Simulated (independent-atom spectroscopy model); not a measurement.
Calculated: specular X-ray reflectivity by Parratt recursion with Névot-Croce roughness and Henke factors; no beam divergence or background; θ is the grazing angle of incidence, not 2θ. Photon energy 10000 eV (λ = 1.2398 Å).

Question: A film of Cu lies on Si (density 2.33 g/cm³, roughness 0.94 nm). What thickness, density and surface roughness give this curve?

(θ (°), log₁₀ R): (0.070, -0.02), (0.090, -0.03), (0.110, -0.04), (0.130, -0.05), (0.150, -0.06), (0.170, -0.07), (0.190, -0.08), (0.210, -0.09), (0.230, -0.11), (0.250, -0.13), (0.270, -0.17), (0.290, -0.22), (0.310, -0.33), (0.330, -0.58), (0.350, -0.78), (0.370, -1.11), (0.390, -1.14), (0.410, -1.29), (0.430, -1.67), (0.450, -1.57), (0.470, -1.58), (0.490, -1.96), (0.510, -2.11), (0.530, -1.90), (0.550, -2.00), (0.570, -2.43), (0.590, -2.48), (0.610, -2.24), (0.630, -2.32), (0.650, -2.73), (0.670, -2.88), (0.690, -2.59), (0.710, -2.59), (0.730, -2.92), (0.750, -3.27), (0.770, -2.99), (0.790, -2.87), (0.810, -3.07), (0.830, -3.51), (0.850, -3.43)

Answer: The curve was made with thickness 36.8 nm, density 8.55 g/cm³ and roughness 0.72 nm. In a fit the fringe spacing fixes the thickness, the fringe contrast, and the critical angle where the film's is the higher one, the density, and the decay at high angle the roughness.
